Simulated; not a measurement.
**antifluorite-structured Ra2Ge**

Method: PBEsol, scalar-relativistic; no spin polarisation; PAW, 600 eV, Γ-centred 8×8×8 mesh, 0.05 eV Gaussian smearing. The datasets are the program's generated set soft_2.

```cif
data_structure
_symmetry_space_group_name_H-M 'Fm-3m'
_symmetry_Int_Tables_number 225
_cell_length_a 8.0840
_cell_length_b 8.0840
_cell_length_c 8.0840
_cell_angle_alpha 90.000
_cell_angle_beta 90.000
_cell_angle_gamma 90.000
_cell_volume 528.30
loop_
_atom_site_label
_atom_site_type_symbol
_atom_site_symmetry_multiplicity
_atom_site_Wyckoff_symbol
_atom_site_fract_x
_atom_site_fract_y
_atom_site_fract_z
_atom_site_occupancy
Ra1 Ra 8 c 0.25000 0.75000 0.75000 1
Ge1 Ge 4 a 0.00000 0.00000 0.00000 1
```

The cell came from substitution into a structure type; whether the compound takes it is for experiment to say.

The cell above was scaled in volume, its shape and atoms being fixed by the lattice's symmetry. Energies are counted from the cell above.

Cell and atoms are those of this level's equilibrium.

```tsv
V (Å³/atom)	ΔE (meV/atom)	P from the stress (GPa)
42.264	4.69	0.90
43.145	1.08	0.42
44.025	0.00	-0.02
44.906	1.20	-0.41
45.786	4.42	-0.76
```

**Question.** Do the energies and the pressures agree? Compare −ΔE/ΔV between neighbouring points (1 meV/Å³ = 0.1602 GPa) with the mean of their pressures.

**Answer.** 
```json
{"interval (Å³/atom)": "42.26 to 43.14", "−ΔE/ΔV (GPa)": "0.7", "mean P (GPa)": "0.7"}
{"interval (Å³/atom)": "43.14 to 44.03", "−ΔE/ΔV (GPa)": "0.2", "mean P (GPa)": "0.2"}
{"interval (Å³/atom)": "44.03 to 44.91", "−ΔE/ΔV (GPa)": "-0.2", "mean P (GPa)": "-0.2"}
{"interval (Å³/atom)": "44.91 to 45.79", "−ΔE/ΔV (GPa)": "-0.6", "mean P (GPa)": "-0.6"}
```
They differ by 0.00 GPa at most.

**Question.** What do the two routes give for V0, B0 and B0′?

**Answer.** A third-order Birch–Murnaghan fit of the energies: V0 = 43.99 Å³/atom, B0 = 21 GPa, B0′ = 4.6. A polynomial of P in ln V, with B = −dP/d ln V at P = 0: V0 = 43.98 Å³/atom, B0 = 21 GPa, B0′ = 4.5.

B0·V0 = 20.7 GPa × 43.99 Å³ = 5.69 eV/atom sets the scale: near the minimum ΔE ≈ ½ B0 V0 x², with x = V/V0 − 1, and a pressure of 0.21 GPa squeezes the volume by about 1 %. At the ends of the curve: x = −3.9 % predicts 4.4 meV/atom and the run gives 4.7; x = +4.1 % predicts 4.8 meV/atom and the run gives 4.4. Compression costs more and expansion less than the parabola says, since the crystal stiffens as it shrinks; B0′ measures that.

For elements this heavy, spin–orbit coupling would shift levels and gaps; it isn't included here. The run is a metal.

Run times: 5 of the runs behind this (PBEsol single point; inputs of 3 atoms) needed 4.1 to 22 s of wall time each (median 4.4 s), on 4 threads of Arm Neoverse V1. Launch command: `dft run input.yaml --threads 4 --pin off --max-ram 4096MiB --backend cpu --events-out ev --progress --plain --runs-dir out`. The hosts were shared with other jobs. The program was a development build.
